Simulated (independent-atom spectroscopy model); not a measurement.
**Data sheet for H₅CNO₂ from an independent-atom model**

Density 1.238 g/cm³ (from a DFT-relaxed cell); formula mass 63.1 g/mol; mass fractions H 8.0 %, C 19.0 %, N 22.2 %, O 50.7 %.

**Photoelectron survey.** Simulated without chemical shifts from Dirac-Slater cross sections, dipole angular factors and TPP-2M paths; analyser transmission is flat. The TPP-2M gap parameter is set to 0, which shortens the paths if the solid is an insulator. Listed are full shells bound by more than 14 eV, with kinetic energy above 150 eV and area above 1 % of the strongest (a doublet is listed only if both partners pass the cuts on binding and kinetic energy, and then whole if its stronger partner passes 1 %); Auger lines and the 2s levels of N, O and F are left out, and shallow levels are bands in real solids.

Conditions: photon energy 1253.6 eV, 54.7° between source and analyser.

| binding energy (eV) | assignment | relative intensity |
| --- | --- | --- |
| 18.0 | C 2s | 1.2 |
| 284.2 | C 1s | 21.9 |
| 401.6 | N 1s | 35.5 |
| 532.0 | O 1s | 100.0 |

**Core-loss edges.** Calculated core-loss signals from Born partial cross sections, each subshell integrated from its own tabulated edge; fine structure, white lines and giant resonances are missing. Listed are K, p, d and f edges from 35 to 3200 eV; where a pair is split by more than 0.35 of the window only the lower edge is given, and overlap of windows is ignored.

Conditions: 300 keV beam, collection semi-angle 20 mrad, window 50 eV.

| edge (eV) | assignment | relative intensity | cross section (b) |
| --- | --- | --- | --- |
| 284 | C K | 100.0 | 3280 |
| 402 | N K | 50.6 | 1660 |
| 532 | O K | 55.4 | 908 |

**Electron mean free paths.** Computed with TPP-2M (inelastic) and free-atom Dirac partial waves (elastic, transport); the effective attenuation length for overlayers is L = λ(1 − 0.738 ω) with albedo ω = λ/(λ + λ_tr). The TPP-2M gap parameter is set to 0, which shortens the paths if the solid is an insulator. Both formulas are extrapolated above 2 keV.

TPP-2M valence count per formula unit: 26; free-electron plasmon energy 20.6 eV.

```csv
energy (eV),inelastic λ (nm),elastic (nm),transport (nm),albedo,attenuation length (nm)
300,1.18,1.47,5.89,0.167,1.04
672,2.10,2.66,20.3,0.094,1.95
1000,2.85,3.65,38.7,0.069,2.71
1200,3.30,4.26,52.5,0.059,3.15
1630,4.22,5.53,88.2,0.046,4.07
2000,4.98,6.62,125,0.038,4.84
5000,10.7,15.4,630,0.017,10.6
8000,16.0,24.0,1470,0.011,15.9
```
